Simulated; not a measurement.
Mo2CH2O2:
```yaml
crystal:
  lattice:
    - [2.92854, 0.00000, 0.00000]
    - [-1.46427, 2.53619, 0.00000]
    - [0.00000, 0.00000, 41.00000]
  atoms:
    - { symbol: H, position: [0.33333, 0.66667, 0.40967] }
    - { symbol: O, position: [0.33333, 0.66667, 0.43331] }
    - { symbol: Mo, position: [0.66667, 0.33333, 0.46850] }
    - { symbol: C, position: [0.00000, 0.00000, 0.50000] }
    - { symbol: Mo, position: [0.33333, 0.66667, 0.53150] }
    - { symbol: O, position: [0.66667, 0.33333, 0.56669] }
    - { symbol: H, position: [0.66667, 0.33333, 0.59033] }
```
Free-standing layer in the xy plane with vacuum along z and no interaction between images.

Relaxed with r²SCAN+D4. Special points in fractions of this cell's reciprocal vectors: Γ (0.000, 0.000, 0.000); M (0.500, 0.000, 0.000); K (0.333, 0.333, 0.000).

Problem. List the band energies nearest the Fermi level at these points for r²SCAN+D4 with spin–orbit coupling in a plane-wave PAW code.

Solution. In eV from the Fermi level; about four levels below and three above (degenerate sets whole), none deeper than 8.9 eV; points with the same levels are listed once.

| k | below | above |
|---|---|---|
| Γ | -1.81 -1.81 -1.70 -1.70 | 0.04 0.04 0.04 0.04 |
| M | -3.92 -3.92 -0.90 -0.90 | 1.51 1.51 1.69 1.69 |
| K | -0.37 -0.37 -0.22 -0.22 | 0.34 0.34 0.75 0.75 |

Space group P-3m1 (M2XT2 MXene (fcc sites)-type). The layer was typed in or built on a layer type; whether it exists free-standing was not checked. Symmetry was held in the r²SCAN+D4 relaxation; whether a distortion lowers the energy is not shown. The run is not spin-polarised. No Hubbard U is applied.

Potentials: the later of the program's two PAW sets.
